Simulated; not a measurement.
# Sr₅Ru₂N₆, one structure, two calculations

Cell: a computed structure from the Materials Project (it need not be an observed phase).

```cif
data_Sr5Ru2N6
_symmetry_space_group_name_H-M 'C2/c'
_symmetry_Int_Tables_number 15
_cell_length_a 10.5144
_cell_length_b 6.8980
_cell_length_c 13.2934
_cell_angle_alpha 90.000
_cell_angle_beta 102.585
_cell_angle_gamma 90.000
loop_
_atom_site_label
_atom_site_type_symbol
_atom_site_symmetry_multiplicity
_atom_site_Wyckoff_symbol
_atom_site_fract_x
_atom_site_fract_y
_atom_site_fract_z
Sr1 Sr 8 f 0.5634 0.2387 0.4986
Sr5 Sr 8 f 0.1589 0.8999 0.2177
Sr9 Sr 4 e 0.5000 0.8833 0.2500
Ru Ru 8 f 0.7690 0.1004 0.0584
N15 N 8 f 0.9447 0.0475 0.1240
N19 N 8 f 0.6475 0.0434 0.1424
N23 N 8 f 0.2918 0.9631 0.0794
```

One atom of each set is listed; the run and its k-mesh use a cell of 26 atoms with edges of 6.29, 6.29, 13.29 Å.

First run. Method: Kohn–Sham DFT, PBE, plane waves and PAW, scalar-relativistic, collinear spin, 420 eV cutoff, Γ-centred 6×6×3 k-points, Fermi–Dirac smearing 0.05 eV. Start moments as typed (μB): 2 on each Ru, none on the rest.

```tsv
site	V_zz (10²¹ V/m²)	η
Sr1	6.28	0.54
Sr5	7.82	0.46
Sr9	-4.79	0.44
Ru	-5.46	0.52
N15	-1.90	0.73
N19	-1.44	0.62
N23	3.45	0.38
```

Second run. The same atoms and settings, except that the functional is r2SCAN and the cutoff is 500 eV.

**Question.** What does the second run give?

**Answer.** 

```json
{"site": "Sr1", "V_zz": "6.61", "η": "0.60", "change of V_zz": "+0.33"}
{"site": "Sr5", "V_zz": "8.17", "η": "0.50", "change of V_zz": "+0.35"}
{"site": "Sr9", "V_zz": "-5.23", "η": "0.40", "change of V_zz": "-0.44"}
{"site": "Ru", "V_zz": "-6.31", "η": "0.85", "change of V_zz": "-0.85"}
{"site": "N15", "V_zz": "-2.29", "η": "0.65", "change of V_zz": "-0.39"}
{"site": "N19", "V_zz": "-1.78", "η": "0.63", "change of V_zz": "-0.34"}
{"site": "N23", "V_zz": "3.85", "η": "0.47", "change of V_zz": "+0.40"}
```

The largest change of V_zz is on Ru, from -5.46 to -6.31. In per cent, |V_zz| changes by +5 to +9 on Sr, +16 on Ru, +12 on N (all sites that start above 2). Where |V_zz| stays above 0.1, η moves most on Ru, from 0.52 to 0.85.

With no gap above 0.1 eV, as in a metal, the gradients can converge slowly in k. Without spin–orbit coupling (the program notes it for Ru and Sr) the gradients can shift by some per cent, and by up to a factor of two, as the program warns. With these PAW files V_zz is typically within 2 to 3 % of all-electron values, but misses above 10 % occur on Ru. Semilocal functionals make gaps too small and can close them, so the real compound need not be a metal. The start moments die out, and the run ends without spin.
For the first run: The largest force is 0.4 eV/Å, so the atoms aren't at the calculated equilibrium and relaxing them would move these values.
For the second run: The largest force is 0.6 eV/Å, so the atoms aren't at the calculated equilibrium and relaxing them would move these values. The program didn't check the stability of this electronic state in full, so a lower one may lie near.

Timing: of two timed runs behind this (inputs of 26 atoms), the shorter took 14 min of wall time and the longer 41 min, on 2 threads of Arm Neoverse N1. Launch command: `dft run input.yaml --threads 2 --pin off --max-ram 5120MiB --backend cpu --events-out ev --progress --plain --runs-dir out`. The hosts were shared, and the program was a development build.
